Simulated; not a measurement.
Decay constant k against gap: a fit and a prediction

Computed values for 9 crystals follow; one value of decay constant k is withheld.

Where the numbers come from (unnamed code with an older set of its potentials): gap, decay constant k: r²SCAN, complex band structure, on cells taken as filed or relaxed beforehand.

Of the phases: tetragonal HfO2 is a high-temperature form; tetragonal ZrO2 is a high-temperature form. Cells under pressure at the level used (negative: too large): HfSiO4 2 GPa, sapphire −7 GPa, HfO2 4 GPa. Spin–orbit coupling is left out unless named; no shift is given for HfSiO4, GaP, ZnSnP2, InP, ZnSe, HfO2, ZrO2.

| crystal | gap on the mesh (eV) | k at mid-gap (1/Å) |
|---|---|---|
| lonsdaleite | 3.59 | 0.313 |
| HfSiO4 (I4₁/amd) | 6.08 | [?] |
| sapphire (α-Al2O3) | 6.76 | 0.394 |
| GaP (zinc blende) | 1.85 | 0.123 |
| ZnSnP2 (chalcopyrite) | 1.26 | 0.086 |
| InP (zinc blende) | 1.03 | 0.068 |
| ZnSe (zinc blende) | 1.87 | 0.119 |
| HfO2 (P4₂/nmc) | 5.31 | 0.378 |
| ZrO2 (P4₂/nmc) | 4.61 | 0.399 |

Problem. Fit ln(decay constant k) = c + s × ln(gap) by least squares to the 8 complete rows, with the units of the table, and predict the withheld value.

Solution. Logarithms (x, y): lonsdaleite (1.278, −1.162); sapphire (1.911, −0.931); GaP (0.615, −2.096); ZnSnP2 (0.231, −2.453); InP (0.030, −2.688); ZnSe (0.626, −2.129); HfO2 (1.670, −0.973); ZrO2 (1.528, −0.919). Means: x̄ = 0.986, ȳ = −1.669. Sums of products about the means: Sxx = 3.454, Sxy = 3.603. Slope s = 3.603/3.454 = 1.04; intercept c = −1.669 − (1.04) × 0.986 = −2.694; r² = 0.97. For HfSiO4, x = 1.805, so y = −2.694 + (1.04) × 1.805 = −0.817 and decay constant k = e^(−0.817) = 0.442 1/Å.

Against the calculation: The calculation gives 0.452 1/Å, 2 % above the estimate. The fitted rows scatter by 15 % (standard error of the fit), so this miss is within the scatter, in the logarithm; the row farthest from the line is sapphire. The usual reason for the trend: in a two-band picture k at mid-gap grows as the square root of gap times mass. The line is a summary of these rows, no law.

k is the slowest decay at mid-gap among the planes computed for each crystal, and the gap is the functional's own. Where several phases of a formula are at hand, those over 0.1 eV/atom above the lowest were not drawn (by r²SCAN where it compared them, else by the largest value; a layered or molecular lowest phase counts only with a dispersion term); other phases could lie lower still. Crystals of Pb, Bi, Tl or Hg, those whose gap spin–orbit coupling moves by over 0.3 eV, and those of Te, I or Sb with no such test at hand were not drawn. The rows are a sample with a lean to familiar crystals, kept because the fitted rows follow a line with r² over 0.75 in the expected sense, which many samples do not; the withheld row's gap is never an end of the range of gaps. Limits of the draw: gap over 1 eV, no layered crystals, primitive or conventional cells alone; no unfamiliar magnets, and cubic perovskites only if shown or known to be stable. As a rule kept out of such tables: 4f compounds, open-shell compounds run without a Hubbard term, cells found unstable in the tests at hand, cells close to a higher symmetry, and runs set to a pressure or over 12 % in volume from the crystal's fullest run.
